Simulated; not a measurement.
Formation energies in the Os–Si system, lowest calculated structure of each composition. All values below come from PBEsol (plane waves to 420 eV, PAW, scalar-relativistic). Element references, the lowest calculated here: Os (P6₃/mmc), Si (Fd-3m).

```json
[
 {"phase": "Os", "x(Si)": "0.000", "space group": "P6₃/mmc", "E_f (eV/atom)": "0.00"},
 {"phase": "SiOs", "x(Si)": "0.500", "space group": "P2₁3", "E_f (eV/atom)": "-0.41"},
 {"phase": "Si2Os", "x(Si)": "0.667", "space group": "C2/m", "E_f (eV/atom)": "-0.48"},
 {"phase": "Si3Os", "x(Si)": "0.750", "space group": "Pm-3n", "E_f (eV/atom)": "0.15"},
 {"phase": "Si", "x(Si)": "1.000", "space group": "Fd-3m", "E_f (eV/atom)": "0.00"}
]
```

Problem. Construct the convex hull: which compounds lie on it, and how far above it are the others?

Solution. For Si3Os and Si2Os lower structures may exist, so their energies are upper bounds. On the hull of the phases listed: Si2Os, SiOs. Si3Os 0.50 eV/atom above.

Problem. Work out the energy of SiOs against the hull of the other phases.

Solution. At x(Si) = 0.500 the tie line joins Os and Si2Os; the lever rule gives atom fractions 0.25 and 0.75. The mixture has E_f = 0.25 × (0.00) + 0.75 × (-0.48) = -0.36 eV/atom, and SiOs has -0.41. So SiOs → 0.5 Os + 0.5 Si2Os costs 0.05 eV/atom: SiOs is stable against it.

Hull of the energies calculated here, no anion corrections, zero temperature, no zero-point energy; an uncalculated phase could lie lower. Values are rounded to 0.01 eV/atom. Not shown to be the ambient phase of their composition (a lower form may be missing, and a cell relaxed within its start's symmetry can be a saddle point): Si3Os (Pm-3n, a hypothetical cell) and Si2Os (C2/m; the known OsSi2 is orthorhombic, of the β-FeSi2 type). The known compound Os2Si3 was not calculated and is missing from this hull. Spin-orbit coupling is missing from these energies, which matters for elements this heavy. The compounds carry no spin polarisation. A magnetic state may lie lower.
